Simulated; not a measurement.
ZnSe (zinc blende), relaxed and computed with several functionals (plane waves, PAW). Much of their spread follows the volume that each gives.

```json
[
 {"functional": "LDA", "V (Å³/atom)": "21.57", "B₀ by P(V) fit (GPa)": "?"},
 {"functional": "PBE", "V (Å³/atom)": "23.55", "B₀ by P(V) fit (GPa)": "56.7"},
 {"functional": "r²SCAN", "V (Å³/atom)": "22.74", "B₀ by P(V) fit (GPa)": "65.2"},
 {"functional": "HSE06", "V (Å³/atom)": "23.16", "B₀ by P(V) fit (GPa)": "62.2"}
]
```

**Question.** Fit a straight line to ln B₀ against ln V and predict the withheld value.

**Answer.** Least squares on the 3 shown rows: ln B₀ = -3.97 × ln V + (16.589), with a scatter of 1 %. For LDA this gives 81.1. The run itself gave 71.7, outside the scatter: the line misses something about this case.

All cells were relaxed under the symmetry of their starts (and spin orders); stability against distortions was not tested throughout. Scalar-relativistic: spin–orbit coupling is off unless named, which matters more the heavier the elements.

Potentials: the earlier of the program's two PAW sets. The files were generated under PBE; for other functionals the program regenerates the frozen cores, and for LDA and PBEsol the local potential too.

The program is a plane-wave DFT code.
